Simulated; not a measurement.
**Contact densities of ZrRu against volume**

```xyz
2
Lattice="3.2500 0.0000 0.0000 0.0000 3.2500 0.0000 0.0000 0.0000 3.2500" Properties=species:S:1:pos:R:3 pbc="T T T"
Zr    1.6250    1.6250    1.6250
Ru    0.0000    0.0000    0.0000
```

Atom numbers follow the list: Zr1, Ru2.

The cell is COD entry 1539013, as deposited and not checked against the literature; nothing was relaxed.

These are results of DFT, PBE, all-electron PAW with datasets made for the crystal, scalar-relativistic, not measurements.

Sampling and basis: a Γ-centred 13×13×13 k mesh, Fermi–Dirac smearing of 0.08 eV, cutoff 260 eV (chosen by the program for this cell), no spin polarisation.

The contact density is the mean electron density over the nuclear volume; its changes set Mössbauer isomer shifts. Changes below are taken from the unscaled cell, where it is 490606 e/Å³ at Zr1, 719529 e/Å³ at Ru2.

The datasets are made afresh for each cell, so very small changes are uncertain.

Task: Does compression raise or lower the contact density at Zr1?

Result: It raises it, by 3.27 e/Å³ over the whole range.

Task: Tabulate the changes with volume.

Result: 
```csv
V/V(cell),P (GPa),Δρ(0) Zr1 (e/Å³),Δρ(0) Ru2 (e/Å³)
0.9500,14.8,1.70,3.82
1.0000,3.5,0.00,0.00
1.0500,-5.2,-1.57,-3.57
```

Cost: 3 timed runs behind this (inputs of 2 atoms) needed 10 to 19 s of wall time each, on one thread of Intel Xeon Platinum 8488C (Sapphire Rapids). Launch command: `dft run input.yaml --threads 1 --pin off --max-ram 2048MiB --backend cpu --events-out ev --progress --plain --runs-dir out`. The hosts were shared, so the times are rough. The program was a development build.
